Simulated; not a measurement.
GdN (rock salt, Fm-3m) at seven volumes, plane-wave PAW r²SCAN, scaled uniformly. One row is withheld.

| V (Å³/atom) | P (GPa) |
|---|---|
| 13.997 | 18.10 |
| 14.458 | ? |
| 14.920 | 5.13 |
| 15.381 | 0.00 |
| 15.843 | -4.42 |
| 16.304 | -8.22 |
| 16.765 | -11.46 |

Problem. Fit the shown pressures and predict the withheld one.

Solution. P = (3/2)B₀(x^(7/2) − x^(5/2))[1 + (3/4)(B′ − 4)(x − 1)] with x = (V₀/V)^(2/3). Least squares on the six rows gives V₀ = 15.381 Å³/atom, B₀ = 158 GPa, B′ = 4.06. At V = 14.458, x = 1.0421 and P = 11.09 GPa. The run itself gave 11.11 GPa.

Symmetry was held in the r²SCAN relaxation. Spin order of the final state: ferromagnetic, chosen from 3 collinear starts compared on coarse meshes (ties went to the first, and starts can fall back to one state), not a proven ground state. The moment is 7 μB per formula unit, as for Gd³⁺ with a half-filled 4f shell, which leaves no choice of 4f orbital occupation within this spin state. No Hubbard U is applied. Scalar-relativistic: spin–orbit coupling is off unless named, which matters more the heavier the elements.

Potentials: the later of the program's two PAW sets.
